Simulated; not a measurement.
Geometry optimisation: input, command and trajectory.

```yaml
crystal:
  lattice:
    - [6.0090801077, 0.0, 0.0]
    - [-3.0045400539, 5.2040160267, 0.0]
    - [0.0, 0.0, 7.99457455]
  atoms:
    - { symbol: Ba, position: [0.3333333333, 0.6666666667, 0.75] }
    - { symbol: Ba, position: [0.6666666667, 0.3333333333, 0.25] }
    - { symbol: Ba, position: [0.0, 0.0, 0.0] }
    - { symbol: Ba, position: [0.0, 0.0, 0.5] }
    - { symbol: Sn, position: [0.3333333333, 0.6666666667, 0.25] }
    - { symbol: Sn, position: [0.6666666667, 0.3333333333, 0.75] }
basis:
  ecutwfc: 420
kpoints:
  mp_grid: { grid: [6, 6, 6] }
hamiltonian:
  xc: pbe
scf:
  occupations: { method: gaussian, width: 0.1 }
output:
  forces: true
  stress: true
  eigenvalues: true
relax:
  adjacent_minimum: "off"
  f_tol: 0.01
  max_steps: 60
  cell: { stress_tol: 0.1 }
```

```bash
dft run input.yaml --threads 1 --pin off --max-ram 2560MiB --backend cpu --events-out ev --progress --plain --runs-dir out
```

Theory: DFT PBE, scalar-relativistic, plane waves, PAW.

Of 4 frames 3 are shown, positions in Å and forces in eV/Å; the SCF threshold varies from step to step. Steps run on the plane waves of an earlier cell, with a Pulay correction in the pressure. The basis is chosen afresh for the last frame, the zero of the energies, and at times for earlier ones too; energy and pressure step there, also at an unchanged geometry.

```xyz
6
Lattice="6.0091 0.0000 0.0000 -3.0045 5.2040 0.0000 0.0000 0.0000 7.9946" Properties=species:S:1:pos:R:3:forces:R:3 pbc="T T T" step=1 free_energy_over_end_meV_per_atom=0.65 pressure_GPa=0.23
Ba    0.0000    3.4693    5.9959    0.0000    0.0000    0.0000
Ba    3.0045    1.7347    1.9986    0.0000    0.0000    0.0000
Ba    0.0000    0.0000    0.0000    0.0000    0.0000    0.0000
Ba    0.0000    0.0000    3.9973    0.0000    0.0000    0.0000
Sn    0.0000    3.4693    1.9986    0.0000    0.0000    0.0000
Sn    3.0045    1.7347    5.9959    0.0000    0.0000    0.0000
6
Lattice="6.0137 0.0000 0.0000 -3.0068 5.2080 0.0000 0.0000 0.0000 8.0410" Properties=species:S:1:pos:R:3:forces:R:3 pbc="T T T" step=2 free_energy_over_end_meV_per_atom=0.17 pressure_GPa=0.09
Ba    0.0000    3.4720    6.0307    0.0000    0.0000    0.0000
Ba    3.0068    1.7360    2.0102    0.0000    0.0000    0.0000
Ba    0.0000    0.0000    0.0000    0.0000    0.0000    0.0000
Ba    0.0000    0.0000    4.0205    0.0000    0.0000    0.0000
Sn    0.0000    3.4720    2.0102    0.0000    0.0000    0.0000
Sn    3.0068    1.7360    6.0307    0.0000    0.0000    0.0000
6
Lattice="6.0110 0.0000 0.0000 -3.0055 5.2057 0.0000 0.0000 0.0000 8.0891" Properties=species:S:1:pos:R:3:forces:R:3 pbc="T T T" step=4 free_energy_over_end_meV_per_atom=0.00 pressure_GPa=0.01
Ba    0.0000    3.4705    6.0669    0.0000    0.0000    0.0000
Ba    3.0055    1.7352    2.0223    0.0000    0.0000    0.0000
Ba    0.0000    0.0000    0.0000    0.0000    0.0000    0.0000
Ba    0.0000    0.0000    4.0446    0.0000    0.0000    0.0000
Sn    0.0000    3.4705    2.0223    0.0000    0.0000    0.0000
Sn    3.0055    1.7352    6.0669    0.0000    0.0000    0.0000
```

It took 60 s on 1 thread of Arm Neoverse V2, with other jobs on the host, peak memory 0.6 GiB.